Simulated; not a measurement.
# Calculated with an electronic-structure code: NaTeSe, settings compared

Launch command:

```bash
dft run input.yaml --threads 1 --pin off --max-ram 2560MiB --backend cpu --events-out ev --progress --plain --runs-dir out
```

Input:

```yaml
crystal:
  lattice:
    - [4.568302, 0.0, 0.0]
    - [0.0, 4.568302, 0.0]
    - [0.0, 0.0, 7.598981]
  atoms:
    - { symbol: Se, position: [0.25, 0.25, 0.723] }
    - { symbol: Se, position: [0.75, 0.75, 0.277] }
    - { symbol: Na, position: [0.25, 0.25, 0.151] }
    - { symbol: Na, position: [0.75, 0.75, 0.849] }
    - { symbol: Te, position: [0.75, 0.25, 0.5] }
    - { symbol: Te, position: [0.25, 0.75, 0.5] }
  symmetry: { tolerance: 0.0003 }
kpoints:
  mp_grid: { grid: [4, 4, 3], shift: [0, 0, 0] }
magnetization:
  spin_polarized: false
scf:
  occupations: { method: fermi_dirac }
hamiltonian:
  pseudopotentials: { kind: paw }
  xc: pbe
basis:
  ecutwfc: 420
output:
  forces: true
  stress: true
  eigenvalues: true
```

Origin of the cell: a known structure type with other elements, at an estimated volume, so it need not be a known compound.

The smearing width isn't typed, so it takes its default of 0.1 eV.

Output of this run (shortened):

```
Pseudopotentials: kind: paw
Pseudopotential: Se, paw, valence charge 16, recommended cutoff 420 eV (normal), Se.paw
Pseudopotential: Na, paw, valence charge 9, recommended cutoff 420 eV (normal), Na.paw
Pseudopotential: Te, paw, valence charge 16, recommended cutoff 420 eV (normal), Te.paw
Functional definition: PBE
  exchange = pbe_x(kappa = kappa, mu = beta*pi^2/3)
  correlation = pbe_c(beta = beta)
Crystal: 6 atoms, lattice volume = 158.586 Å³
Basis set: ecut = 420 eV, 3113 PW (Γ), exchange–correlation on 64×64×108 points (8 copies of the dense FFT grid, shifted against one another)
Bands: 50, of which v1, the nominal top of the filled ones, is band 41 counted from 1 (40 counted from 0)
Symmetry: 16 space group operations
Space group: P4/nmm (ITA 129), of the structure as read, at distance tolerance 1.6e-3 Å
[… 7 lines left out …]
Initial density: superposition of atomic densities (neutral atoms: chi_scale 0, normalization atom), corrected by the library's trained network
Functional: x = pbe(κ = 0.804, μ = 0.219515), c = pbe(β = 0.066725)
SCF iter   1: F=—  HF=-27869.830351 eV  Δρ=5.57e-3  dr2=2.03e-1  defer=3
SCF iter   2: F=—  HF=-27869.796424 eV  Δρ=2.68e-3  dr2=2.79e-2  defer=11
SCF iter   3: F=—  HF=-27869.794403 eV  Δρ=1.56e-3  dr2=1.44e-2  defer=11
SCF iter   4: F=—  HF=-27869.791706 eV  Δρ=5.38e-4  dr2=8.34e-4  defer=12
SCF iter   5: F=—  HF=-27869.791403 eV  Δρ=1.53e-4  dr2=6.23e-5  defer=12
SCF iter   6: F=—  HF=-27869.791275 eV  Δρ=4.85e-5  dr2=4.45e-6  defer=12
SCF iter   7: F=—  HF=-27869.791274 eV  Δρ=1.52e-5  dr2=3.93e-7  defer=12
SCF iter   8: F=-27869.791274 eV  HF=-27869.791274 eV  Δρ=3.04e-6  dr2=1.48e-8
SCF 1 converged in 8 iterations: F = -27869.791274 eV  dr2 = 1.48e-8
SCF converged after 8 iterations
Free energy (F): -27869.791274 eV
Harris-Foulkes:  -27869.791274 eV  (|F-HF|=6.06e-9)
Internal energy: -27869.553281 eV  (E = F + TS)
E sigma→0 (E₀):  -27869.672277 eV
Entropy (-TS):   -0.237994 eV (-39.666 meV/atom)
Fermi energy:    7.902648 eV
--- Per-component energies (eV) ---
  E_band       = -1722.225210
  E_kinetic    = 848.121225
  E_local      = -11350.749079  (includes V_loc(G=0)·N_el)
  E_nonlocal   = -1581.771901
  E_hartree    = 5635.873743
  E_xc         = -538.748120
  E_vxc        = -509.786542  (∫ρ·V_xc dr)
  E_paw        = -13672.347480  (= ΣΔE_a)
  E_vpaw       = -399.781606  (= ΣTr[D̂ρ^β])
  E_aug_tail   = -0.001625  (compensation charges beyond the density's cutoff)
  E_ewald      = -7209.930044
  E_smearing   = -0.237994  (= −TS)
  Σ components = -27869.791274   (vs F -27869.791274, Δ=0.00e0)
--- Forces (eV/Å), atoms counted from 1 ---
  atom   1  Se     0.000000     0.000000     3.271452
  atom   2  Se     0.000000     0.000000    -3.271452
  atom   3  Na     0.000000     0.000000    -0.135598
  atom   4  Na     0.000000     0.000000     0.135598
  atom   5  Te     0.000000     0.000000     0.000000
  atom   6  Te     0.000000     0.000000     0.000000
  max |Σ_I F_I| component: 1.39e-17 eV/Å
--- Stress (GPa, compression-positive) ---
        7.888370       0.000000       0.000000
        0.000000       7.888370       0.000000
        0.000000       0.000000       8.918286
  P = ⅓ Tr σ = 8.2317 GPa (82.317 kbar)
```

The same input was run again with these changes:

1. `scf.eigensolver.kind` default → davidson; `basis.precision` default → f64; `accuracy` default → low
2. `crystal.symmetry` { tolerance: 0.0003 } → { detect: false }
3. `scf.initial_density.chi_scale` default → 0.0
4. `hamiltonian.xc` pbe → PBE-sol; `scf.max_iter` default → 60

```tsv
run	end	SCF iterations	P (GPa)	max force component (eV/Å)	moment (μB)	ΔE(σ→0) (meV/atom)
base	converged	8	8.23	3.271	–	0
1	converged	8	8.23	3.271	–	0.00
2	converged	8	8.23	3.271	–	0.00
3	converged	9	8.23	3.272	–	0.00
4	input refused	0	–	–	–	–
```

Energies are compared only where functional, datasets, charge and starting cell are the same.

Caveats of the base run: no spin-orbit coupling, though heavy elements are present; the k mesh is coarse if the cell is a metal.

The base run took 3.1 s on 1 thread of Intel(R) Xeon(R) 6975P-C (Granite Rapids) (shared host), peak memory 0.45 GiB, from the program's own first density.
